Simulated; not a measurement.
## Computed properties of O

O:
```yaml
crystal:
  lattice:
    - [0.00000, 1.78018, 1.78018]
    - [1.78018, 0.00000, 1.78018]
    - [1.78018, 1.78018, 0.00000]
  atoms:
    - { symbol: O, position: [0.00000, 0.00000, 0.00000], spin: 2.0 }
```

Space group Fm-3m (No. 225), fcc (Cu type); conventional cell a = b = c = 3.5604 Å, α = β = γ = 90.00°.

Method: PBE (plane waves, PAW). Geometry: relaxed at this level of theory. Other levels are named where they apply.

### Cell and energy

- Volume per atom: 11.28 Å³
- Density: 2.35 g/cm³

### Electronic structure

- Electronic character = metallic (no gap)
- Density of states at the Fermi level = 0.34 states/eV per atom (mean over ±0.08 eV)

### Magnetism

Magnetic order: ferromagnetic
Net moment: 2.00 μB per atom

### Mechanics

Bulk modulus (Birch–Murnaghan fit): 56.3 GPa
Pressure derivative B′: 5.0

A made-up cell: these elements were put on the sites of a structure type; neither database checked (COD, Materials Project) lists it. It is not the usual solid phase (space group No. 12). The cell was relaxed with PBE under the symmetry of its start; whether a distortion lowers the energy is not shown. Magnetic state: ferromagnetic, chosen from 3 collinear starts compared on coarse meshes (ties went to the first, and starts can fall back to one state), not a proven ground state. The substance is a gas or liquid at ambient conditions. No Hubbard U is applied.

Potentials: the later of the program's two PAW sets.
